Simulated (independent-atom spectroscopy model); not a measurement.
Simulated: specular X-ray reflectivity by Parratt recursion with Névot-Croce roughness and Henke factors; no beam divergence or background; θ is the grazing angle of incidence, not 2θ. Photon energy 10000 eV (λ = 1.2398 Å).

Question: A film of CoSi₂ lies on GaN (density 6.15 g/cm³, roughness 0.44 nm). What thickness, density and surface roughness give this curve?

```
θ (°)  log₁₀ R
 0.07    -0.01
 0.09    -0.02
 0.11    -0.02
 0.13    -0.03
 0.15    -0.04
 0.17    -0.05
 0.19    -0.06
 0.21    -0.08
 0.23    -0.14
 0.25    -0.59
 0.27    -0.66
 0.29    -1.38
 0.31    -1.18
 0.33    -1.44
 0.35    -1.91
 0.37    -1.85
 0.39    -1.81
 0.41    -2.05
 0.43    -2.45
 0.45    -2.41
 0.47    -2.31
 0.49    -2.44
 0.51    -2.80
 0.53    -2.99
 0.55    -2.81
 0.57    -2.78
 0.59    -3.01
 0.61    -3.41
 0.63    -3.42
 0.65    -3.21
 0.67    -3.23
 0.69    -3.51
 0.71    -3.95
 0.73    -3.83
 0.75    -3.61
 0.77    -3.65
 0.79    -3.98
 0.81    -4.49
 0.83    -4.25
 0.85    -3.99
```

Answer: The curve was made with thickness 34.2 nm, density 4.52 g/cm³ and roughness 0.98 nm. In a fit the fringe spacing fixes the thickness, the fringe contrast the density (the film is lighter than the substrate, whose critical angle can dominate), and the decay at high angle the roughness. Three successive clear minima on this grid, from 0.63° to 0.81°, give λ/(2Δsin θ) ≈ 39 nm without a refraction correction.
